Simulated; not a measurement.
## RaHg (CsCl-type structure)

The computed numbers are results of r²SCAN, scalar-relativistic (no spin polarisation) in a plane-wave PAW code at 600 eV, 8×8×8 k-mesh, Gaussian smearing of 0.05 eV. The datasets are the program's generated set soft_2.

```
Ra Hg
1.0
     4.29164    0.00000    0.00000
     0.00000    4.29164    0.00000
     0.00000    0.00000    4.29164
Ra Hg
1 1
Direct
  0.00000 0.00000 0.00000
  0.50000 0.50000 0.50000
```

This is a trial structure made by placing the elements on a prototype's sites, so it needn't be the stable form.

The cell has space group Pm-3m (read at 0.01 Å). In it the stress is -0.01, -0.01, -0.01, 0.00, 0.00, 0.00 GPa and the largest force component 0.000 eV/Å. Each change below starts from this cell, without further relaxation. Stress is in GPa, positive in compression, in the order xx, yy, zz, yz, xz, xy; energies are counted from the cell above and are free energies with the smearing's entropy, which match forces and stress in a metal.

**Question.** What happens when atom 1 (Ra) is moved by 0.05 Å along y?

**Answer.** The energy changes by 1.5 meV per cell, and the force on it along the shift is -0.060 eV/Å (−F/u = 1.20 eV/Å²). Stress: 0.00, -0.01, 0.00, 0.00, 0.00, 0.00.
```tsv
atom	Fx (eV/Å)	Fy	Fz
Ra1	0.000	-0.060	0.000
Hg2	0.000	0.060	0.000
```
In a harmonic crystal the energy would rise by −½F·u = ½ × 1.20 × 0.05² eV = 1.5 meV, which matches.

**Question.** What stress follows from an engineering strain of -1 % in xx, atoms carried along?

**Answer.** 0.20, 0.21, 0.21, 0.00, 0.00, 0.00 GPa; the energy changes by 0.5 meV per cell.
The change of the stress over the strain gives a clamped-atom stiffness of about 21 GPa for this component, a secant value that lies under the elastic constant in tension and over it in compression, by several per cent for each per cent of strain.

**Question.** All atoms and the cell are disturbed at random:
```
CELL_PARAMETERS angstrom
4.34105 -0.04244 0.03274
-0.04244 4.33014 0.01703
0.03274 0.01703 4.23826
ATOMIC_POSITIONS crystal
Ra 0.02565 0.00028 0.00612
Hg 0.47435 0.49972 0.49388
```
Give the energy change, the stress and the forces.

**Answer.** 33.5 meV per cell; stress -0.11, 0.12, 0.17, -0.13, -0.09, 0.29 GPa.
```tsv
atom	Fx (eV/Å)	Fy	Fz
Ra1	-0.269	-0.029	-0.045
Hg2	0.269	0.029	0.045
```

These numbers lack spin–orbit coupling.

Run times: 4 timed runs behind this (r2SCAN single point; inputs of 2 atoms) took 13 to 71 s of wall time each, on 2 threads (processor not recorded). The program was a development build.
